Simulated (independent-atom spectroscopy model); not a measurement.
**X-ray reflectivity of WS₂ / SnO₂ / Si**

Model calculation of the specular X-ray reflectivity by Parratt recursion with Névot-Croce roughness and Henke factors; no beam divergence or background; θ is the grazing angle of incidence, not 2θ. Photon energy 10000 eV; layers from the top.

```
layer  density (g/cm³)  thickness (nm)  roughness of its top (nm)
  WS₂             6.56            21.5                       0.54
 SnO₂             6.41            21.6                       0.46
   Si             2.33       substrate                       0.38
```

(θ (°), log₁₀ R): (0.070, -0.01), (0.090, -0.02), (0.110, -0.02), (0.130, -0.02), (0.150, -0.03), (0.170, -0.04), (0.190, -0.05), (0.210, -0.06), (0.230, -0.08), (0.250, -0.12), (0.270, -0.34), (0.290, -0.75), (0.310, -1.00), (0.330, -1.09), (0.350, -1.26), (0.370, -2.14), (0.390, -1.39), (0.410, -1.64), (0.430, -2.27), (0.450, -1.75), (0.470, -1.88), (0.490, -2.93), (0.510, -2.25), (0.530, -2.02), (0.550, -2.46), (0.570, -2.90), (0.590, -2.32), (0.610, -2.39), (0.630, -3.24), (0.650, -3.02), (0.670, -2.54), (0.690, -2.72), (0.710, -3.56), (0.730, -3.02), (0.750, -2.75), (0.770, -3.08), (0.790, -4.44), (0.810, -3.20), (0.830, -2.98), (0.850, -3.35), (0.870, -4.16), (0.890, -3.33), (0.910, -3.19), (0.930, -3.64), (0.950, -4.79), (0.970, -3.53), (0.990, -3.39), (1.010, -3.85), (1.030, -4.56), (1.050, -3.68)

The reflectivity stays below one half from 0.27° on. Away from its ends the grid shows 10 minima deeper than 0.02 in log₁₀ R, and log₁₀ R is -3.7 at 1.05°.
